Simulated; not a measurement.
BeS in space group P6_422 (No. 181; Be on 3c, S on 3d), the unnamed program at the PBEsol level (PAW). The conduction-band minimum lies on the M–K line, 9 % of the way from M, with 6 equivalent valleys. Second derivatives d²E/dk² of the lowest band at one valley (eV·Å²), along Cartesian directions:

| direction | d²E/dk² |
|---|---|
| [100] | 19.29 |
| [010] | 13.56 |
| [001] | 26.71 |
| [110] | 16.49 |
| [101] | 23.10 |
| [011] | 20.11 |

Task: Find the principal effective masses, the density-of-states mass and the conductivity mass.

Result: Off-diagonal terms follow from H_xy = H[110] − (H_xx + H_yy)/2, and m*/mₑ = 7.620 eV·Å² over each eigenvalue: 0.29, 0.40, 0.56. One valley's DOS mass (m₁m₂m₃)^(1/3) = 0.40, conductivity mass 3/(Σ 1/mᵢ) = 0.38 mₑ.

Task: What effective density of states Nc follows at 300 K for parabolic valleys?

Result: Nc = 2.509e19 × 6 × (0.40)^(3/2) ≈ 3.8e19 cm⁻³.

Task: With the computed static dielectric constant 11.2 (mean of the diagonal), estimate a hydrogenic donor's binding energy and radius.

Result: E = 13.606 eV × 0.38/11.2² ≈ 41 meV; a = 0.529 Å × ε/m* ≈ 16 Å. Semilocal masses tend to be too small where the gap is.

The start of the workflow was typed in or built on a structure type; neither database checked (COD, Materials Project) lists it. COD files the formula under space group No. 216, so this cell is another polymorph or a model. Its standing as an ambient phase is unchecked. The PBEsol relaxation kept the symmetry of its start; phonons on a q-mesh show no instability.

Potentials: the earlier of the program's two PAW sets. The files were generated under PBE; for other functionals the program regenerates the frozen cores, and for LDA and PBEsol the local potential too.
